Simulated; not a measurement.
An input for a plane-wave PAW code:

```yaml
crystal:
  lattice:
    - [4.663738953, 0.0, 0.0]
    - [-2.3318694765, 4.0389164099, 0.0]
    - [0.0, 0.0, 5.0497196111]
  atoms:
    - { symbol: Ra, position: [0.0, 0.0, 0.0] }
    - { symbol: Re, position: [0.3333333333, 0.6666666667, 0.5] }
    - { symbol: Re, position: [0.6666666667, 0.3333333333, 0.5] }
basis:
  ecutwfc: 600
  ecutrho_ratio: 5
kpoints:
  mp_grid: { grid: [6, 6, 4] }
hamiltonian:
  xc: pbesol
scf:
  occupations: { method: gaussian, width: 0.05 }
output:
  forces: true
  stress: true
  eigenvalues: true
```

This is a trial structure made by placing the elements on a prototype's sites, so it needn't be the stable form.

Question: Predict the main results.

Answer: Pressure -15.2 GPa, gap on the mesh zero (metallic) (PBEsol, scalar-relativistic).

Output, machine lines left out:

```
Pseudopotentials: kind: paw
Pseudopotential: Ra, paw, valence charge 20, recommended cutoff 540 eV (normal), Ra.paw
Pseudopotential: Re, paw, valence charge 15, recommended cutoff 420 eV (normal), Re.paw
Crystal: 3 atoms, lattice volume = 95.119 Å³
Basis set: ecut = 600 eV, 3201 PW (Γ), exchange–correlation on 90×90×96 points (8 copies of the dense FFT grid, shifted against one another)
Bands: 30, of which v1, the nominal top of the filled ones, is band 25 counted from 1 (24 counted from 0)
Symmetry: 24 space group operations
Space group: P6/mmm (ITA 191), of the structure as read, at distance tolerance 4.6e-5 Å
k-points: 21 of 144
Initial density: superposition of atomic densities (chi_scale 0.1, normalization cell, long waves kept (reshape's long-wave potential 0.00 eV rms))
Initial wavefunctions: pseudopotential atomic-orbital guess
Functional: x = pbesol(κ = 0.804, μ = 0.12346), c = pbesol(β = 0.046)
```

SCF trace (energy estimate counted from the last row):
```tsv
iteration	ΔE (eV)	density residual (eV)
1	-3.151	1.43e1
2	-0.808	3.30e0
3	-0.063	1.65e-1
4	-3.2e-04	5.92e-3
5	-6.7e-05	9.11e-4
6	3.7e-05	3.50e-5
7	0.000	4.89e-6
8	0.000	8.72e-7
9	0.000	5.66e-8
```

```
the search or the solves at the SCF's close seem to have found levels that the self-consistency loop had missed (the run counts 1). By its estimate they hold under 1e-12 electrons; where the run keeps them, the occupations were computed again with them
SCF 1 converged in 9 iterations: F = -36655.322164 eV  dr2 = 5.66e-8
SCF converged after 9 iterations
Free energy (F): -36655.322164 eV
E sigma→0 (E₀):  -36655.319147 eV
Entropy (-TS):   -0.006033 eV (-2.011 meV/atom)
Fermi energy:    11.373391 eV
--- Forces (eV/Å), atoms counted from 1 ---
  atom   1  Ra     0.00000000     0.00000000     0.00000000
  atom   2  Re     0.00000000     0.00000000     0.00000000
  atom   3  Re     0.00000000     0.00000000     0.00000000
--- Stress (GPa, compression-positive) ---
      -22.041708       0.000000       0.000000
        0.000000     -22.041708       0.000000
        0.000000       0.000000      -1.594515
  P = ⅓ Tr σ = -15.2260 GPa (-152.260 kbar)
```

For elements this heavy, spin–orbit coupling would shift levels and gaps; it isn't included here. The k-mesh is coarse, so small energy differences aren't converged.

Of two timed runs behind this (PBEsol single point; inputs of 3 atoms), the shorter took 2.1 s of wall time and the longer 8.4 s, on 4 threads (processor not recorded). The program was a development build.
